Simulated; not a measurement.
NbAl$_{3}$ in space group I4/mmm (No. 139; Al on 2b, Al on 4d, Nb on 2a), a = b = 3.852 Å, c = 8.635 Å, α = β = γ = 90.00°; the cell used has 4 atoms.

Relaxed with PBE.

Task: Decompose the optical modes at the zone centre into irreducible representations, and say which are infrared and Raman allowed.

Result: Point group 4/mmm: Γ_opt = 2A2u + B1g + Eg + 2Eu. Infrared: A2u, Eu. Raman: B1g, Eg.

Task: Assign frequencies (DFPT, DFT-PBE with PAW potentials).

Result: A2u 168, Eu 213, B1g 272, A2u 308, Eu 332, Eg 349 cm⁻¹.

Subscripts of B labels follow the axes of the standard setting.

The workflow started from a Materials Project entry (that database holds measured and hypothetical structures alike); the Crystallography Open Database copy checked does not list it. With Al and Nb taken as one species the cell has the higher symmetry I4/mmm, so it may be an ordered model of a mixed-site phase. Its standing as an ambient phase is unchecked. The PBE relaxation kept the symmetry of its start; of distortions, only those at the zone centre were tested. No spin polarisation was allowed. As this level gives no gap, phonon frequencies hold no LO–TO term and depend on the k-mesh and smearing (Fermi–Dirac, 0.1 eV here). Axis ratios of metals converge slowly with the k-mesh, so a and c are less sure than the volume.

Potentials: the later of the program's two PAW sets.
